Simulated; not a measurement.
Relaxed-ion elastic tensor of Al (fcc (Cu type), Fm-3m) in GPa (Voigt order), plane-wave PAW PBE; density 2.72 g/cm³, 16.49 Å³ per atom.

```
 114  59.9  59.9   0.0   0.0   0.0
59.9   114  59.9   0.0   0.0   0.0
59.9  59.9   114   0.0   0.0   0.0
 0.0   0.0   0.0  37.2   0.0   0.0
 0.0   0.0   0.0   0.0  37.2   0.0
 0.0   0.0   0.0   0.0   0.0  37.2
```

### Question
Is the crystal mechanically stable?

### Answer
Yes: the smallest eigenvalue of C is 37.2 GPa.

### Question
Work out the Voigt, Reuss and Hill averages.

### Answer
K_V = 78.0, K_R = 78.0, K_H = 78.0; G_V = 33.1, G_R = 32.3, G_H = 32.7 GPa.

### Question
Give Young's modulus, Poisson's ratio, Pugh's ratio and the universal anisotropy index.

### Answer
E = 9KG/(3K + G) = 86.2 GPa; ν = 0.32; K/G = 2.38 (ductile by the Pugh limit of 1.75); A_U = 5G_V/G_R + K_V/K_R − 6 = 0.12.

### Question
Estimate the sound speeds and the Debye temperature.

### Answer
v_l = √((K + 4G/3)/ρ) = 6690 m/s, v_t = √(G/ρ) = 3470 m/s, mean 3880 m/s; Θ = (h/k)(3n/4πV)^(1/3) v_m = 454 K.

### Question
Give the Zener ratio and Young's modulus along [100], [110] and [111].

### Answer
A = 2C44/(C11 − C12) = 1.38; 1/E = S11 − 2(S11 − S12 − S44/2)Γ with Γ = 0, 1/4, 1/3 gives 72.7, 89.1, 96.3 GPa.

The cell was relaxed with PBE under the symmetry of its start. The volume moved by -40 % from the start of the relaxation. As this level gives no gap, shear constants depend on the k-mesh and smearing (Fermi–Dirac, 0.1 eV here).

Potentials: the later of the program's two PAW sets.
